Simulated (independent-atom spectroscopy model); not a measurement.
## Al₅Co₂: electron backscattering and penetration

Material: Al₅Co₂, density 4.46 g/cm³ (from a DFT-relaxed cell). Monte Carlo simulation with 6000 electron tracks, free-atom Dirac elastic cross sections and the Joy-Luo stopping power; no straggling, secondaries or channelling.

Beam tilt 30° from the normal.

```tsv
beam (keV)	backscatter coefficient	mean exit energy / beam energy	depth holding 99 % of tracks (nm)	median deposition depth (nm)	radius holding 90 % of exits (nm)
3	0.28	0.66	86	27	53
30	0.25	0.68	3900	1300	2500
50	0.26	0.66	9300	3000	6200
```

Run: 2.7 s of CPU time on 1 thread of Intel(R) Xeon(R) Processor @ 2.60GHz (shared host), peak memory 0.87 GiB.
